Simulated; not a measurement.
Given:

Starting cell, CaO (rock salt):

```
CaO
1.0
    0.00000     4.70779     4.70779
    2.35390     2.35390     4.70779
    2.35390     2.35390     0.00000
Ca O
2 2
Direct
  0.00000   0.00000   0.00000
  0.50000   0.00000   0.00000
  0.00000   0.50000   0.50000
  0.50000   0.50000   0.50000
```

The atoms are displaced by Q × the pattern below (from a DFPT mode at X = (0.5, 0.5, 0.0), largest move 1; Q in Å), at fixed cell. It is one choice among 2 degenerate patterns. (q is in reciprocal vectors of the primitive cell; the cell shown is doubled to hold the pattern.)

| atom | x | y | z |
|---|---|---|---|
| Ca1 | 0.000 | 1.000 | 0.000 |
| Ca2 | 0.000 | -1.000 | 0.000 |
| O3 | 0.000 | -0.712 | 0.000 |
| O4 | 0.000 | 0.712 | 0.000 |

All values below come from LDA (plane waves to 420 eV, PAW, scalar-relativistic). k mesh 12×12×12 (Γ-centred), Fermi-Dirac smearing 0.05 eV. The energy includes the smearing's −TS. CaO was relaxed with its symmetry unable to fall. The relaxation of CaO began in Cmce and ended in this group. The zero of ΔE is the undisplaced structure.

The scan covers Q from -0.280 to 0.280 Å in 13 points.

Problem. Which space group does the distorted structure have?

Solution. Cmcm (No. 63), lowered from Fm-3m.

Problem. Is this a single well or a double well?

Solution. A single well with its minimum at or next to zero displacement.

Problem. What is the energy change at Q = 0.280 Å?

Solution. 573 meV/cell.

Problem. What harmonic wavenumber does the curvature at Q = 0 give?

Solution. 205 cm⁻¹.

(A displaced cell: forces are minus the slopes of the energy, force constants its curvatures, and phonons follow from these.)
